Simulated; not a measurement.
Relaxed TiPbO3 (cubic perovskite):

```
TiPbO3
1.0
    3.96654     0.00000     0.00000
    0.00000     3.96654     0.00000
    0.00000     0.00000     3.96654
Pb Ti O
1 1 3
Direct
  0.00000   0.00000   0.00000
  0.50000   0.50000   0.50000
  0.00000   0.50000   0.50000
  0.50000   0.50000   0.00000
  0.50000   0.00000   0.50000
```

A phonon eigenvector at Γ is frozen into this cell: atom i moves by Q times the vector below, so Q is the largest atomic displacement, in Å. The cell is held. It is one choice among 3 degenerate patterns.

```
atom      x      y       z
----  -----  -----  ------
Pb1   0.000  0.000  -0.086
Ti2   0.000  0.000  -0.535
O3    0.000  0.000   0.859
O4    0.000  0.000   1.000
O5    0.000  0.000   0.859
```

Computed with PBE (plane waves to 420 eV, PAW, scalar-relativistic). k mesh 8×8×8 (Γ-centred), fixed occupations. Spin-orbit coupling is left out, though Pb is heavy. The PAW data are the program's earlier set. This is a high-temperature form of TiPbO3. TiPbO3 is run without spin polarisation. TiPbO3 was relaxed with its symmetry unable to fall. The zero of ΔE is the undisplaced structure.

```tsv
Q (Å)	ΔE (meV/cell)
-0.1760	74.5
-0.1467	15.3
-0.1173	withheld
-0.0880	-15.2
-0.0587	-9.9
-0.0293	-3.0
0.0000	0.0
0.0293	-3.0
0.0587	-9.9
0.0880	-15.2
0.1173	withheld
0.1467	15.3
0.1760	74.5
```

Fit an even polynomial form (powers 2, 4, 6) to the given rows and predict ΔE at Q = 0.1173.

Least squares on the 11 given rows: ΔE = (-3588)·Q² + (214100)·Q⁴ + (-667500)·Q⁶, in meV/cell with Q in Å; root-mean-square residual 0.05 meV/cell. At 0.1173 the fit gives -10.6 meV/cell; the calculation gives -10.3 meV/cell, so the interpolation is off by -0.3 (-2.9 %). The quadratic term alone would give -49.4 meV/cell: it is negative, as the undisplaced cell is unstable along this move.

(A displaced cell: forces are minus the slopes of the energy, force constants its curvatures, and phonons follow from these.)
